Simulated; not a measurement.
SiGeBN:
Space group R3m, hexagonal axes (No. 160); a = b = 3.264 Å, c = 16.327 Å, α = β = 90.00°, γ = 120.00°

```tsv
atom	site	symmetry	x	y	z
B	3a	3m	0.0000	0.0000	0.9887
N	3a	3m	0.0000	0.0000	0.8907
Ge	3a	3m	0.0000	0.0000	0.5086
Si	3a	3m	0.0000	0.0000	0.3620
```
(The calculation used a cell of 4 atoms; values per cell refer to that cell.)

Relaxed with PBE+D3(BJ).

Question: Which orbitals make up the states near the Fermi level in PBE+D3(BJ) in a plane-wave PAW code?

Answer: Within 0.5 eV of the Fermi level: B 2p 25 %, Ge 4p 25 %, Si 3p 17 %, N 2s 10 %, N 2p 9 %, Ge 4s 7 %. Projections are on Löwdin-orthogonalised atomic valence shells; empty p or d shells of many metals are not among them.

Question: Tabulate the density of states.

Answer: States/eV per cell of 4 atoms, in 0.25 eV bins, energy from the Fermi level.

```tsv
E (eV)	total	N 2p	Ge 4p	Si 3p
-7.85	0.78	0.28	0.12	0.05
-7.60	0.80	0.30	0.14	0.04
-7.35	1.12	0.47	0.23	0.06
-7.10	1.11	0.49	0.21	0.06
-6.85	1.28	0.56	0.24	0.08
-6.60	2.03	0.93	0.41	0.13
-6.35	1.88	0.96	0.32	0.15
-6.10	1.51	0.84	0.25	0.14
-5.85	1.78	1.03	0.29	0.16
-5.60	1.57	0.79	0.21	0.22
-5.35	1.60	0.68	0.18	0.30
-5.10	1.87	0.71	0.17	0.41
-4.85	1.92	0.67	0.19	0.42
-4.60	2.20	0.64	0.31	0.49
-4.35	1.30	0.25	0.20	0.33
-4.10	1.03	0.20	0.15	0.26
-3.85	0.91	0.18	0.13	0.23
-3.60	0.85	0.17	0.12	0.22
-3.35	0.82	0.17	0.12	0.22
-3.10	1.05	0.20	0.17	0.30
-2.85	1.75	0.32	0.32	0.56
-2.60	1.50	0.26	0.24	0.50
-2.35	0.97	0.11	0.11	0.35
-2.10	0.83	0.07	0.07	0.31
-1.85	0.82	0.06	0.05	0.31
-1.60	0.90	0.05	0.05	0.34
-1.35	1.02	0.05	0.06	0.38
-1.10	0.98	0.05	0.05	0.36
-0.85	0.80	0.04	0.05	0.27
-0.60	0.68	0.04	0.07	0.20
-0.35	0.78	0.05	0.14	0.19
-0.10	0.81	0.06	0.20	0.14
0.15	1.10	0.11	0.29	0.16
0.40	1.34	0.15	0.38	0.17
0.65	1.49	0.20	0.51	0.13
0.90	1.41	0.22	0.53	0.09
1.15	1.40	0.24	0.48	0.13
1.40	1.19	0.24	0.34	0.14
1.65	1.27	0.29	0.28	0.20
1.90	1.28	0.28	0.22	0.24
2.15	1.23	0.26	0.28	0.19
2.40	1.35	0.28	0.39	0.17
2.65	1.34	0.31	0.40	0.13
2.90	1.28	0.29	0.42	0.10
3.15	1.35	0.26	0.52	0.12
3.40	1.37	0.18	0.46	0.17
3.65	1.65	0.16	0.43	0.28
3.90	1.72	0.17	0.45	0.34
4.15	1.75	0.17	0.65	0.32
4.40	1.76	0.18	0.70	0.29
4.65	1.68	0.17	0.56	0.29
```

The start of the workflow was typed in or built on a structure type; neither database checked (COD, Materials Project) lists it. Its standing as an ambient phase is unchecked. The cell was relaxed with PBE+D3(BJ) under the symmetry of its start; whether a distortion lowers the energy is not shown. Its formation energy is positive at this level, so the cell may be metastable or incomplete. Spin–orbit coupling is left out wherever it is not named.

Potentials: the earlier of the program's two PAW sets.
